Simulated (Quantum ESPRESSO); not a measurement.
**BiClO (P4/nmm) under strain**

```
CELL_PARAMETERS angstrom
      3.89340     0.00000     0.00000
      0.00000     3.89340     0.00000
      0.00000     0.00000     7.49319
ATOMIC_POSITIONS crystal
  Bi 0.00000 0.50000 0.82979
  Bi 0.50000 0.00000 0.17021
  Cl 0.50000 0.00000 0.64978
  Cl 0.00000 0.50000 0.35022
  O  0.00000 0.00000 0.00000
  O  0.50000 0.50000 0.00000
```
The cell was made here from a computed Materials Project entry: atoms relaxed in the unchanged cell (PBE without dispersion, pw.x of a modified build of Quantum ESPRESSO, symmetry kept). The parent is BiClO in P4/nmm; whether this form has been observed was not checked. Stability against distortions was not tested.

The last row's change in full: strained by +2 % along the unique axis and by -1 % across it, atoms relaxed (PBE, pw.x of Quantum ESPRESSO); the other rows go along the same path.

Method: field gradients by PBE PAW (JTH datasets; density from pw.x of Quantum ESPRESSO, gradients reconstructed from it by a script), 25 Ha, k-mesh 6×6×3 through Γ. Values are those of the named site's first atom. Cores are frozen. Against all-electron runs on small test molecules, this scheme's |Vzz| missed by −3 to −9 % on Cl, −2 to +6 % on O. Bi had no test against all-electron runs. Spin–orbit coupling is left out, a limit on Bi.

Unchanged cell: Vzz Bi (a.u.) = -1.175, Vzz Cl (a.u.) = -0.338, Vzz O (a.u.) = -0.001.

Q: How do these values move along the path (axial strain (%): -2, +2)?

A: 
```
axial strain (%)  Vzz Bi (a.u.)  Vzz Cl (a.u.)  Vzz O (a.u.)
----------------  -------------  -------------  ------------
-2                       -1.054         -0.328        -0.056
0                        -1.175         -0.338        -0.001
+2                       -1.293         -0.332         0.056
```

As single numbers, gradients under 0.02 a.u. lie near what cutoff and mesh leave (some 0.003 a.u. in our sweeps); these rows share cutoff and mesh counts, so their differences are steadier.
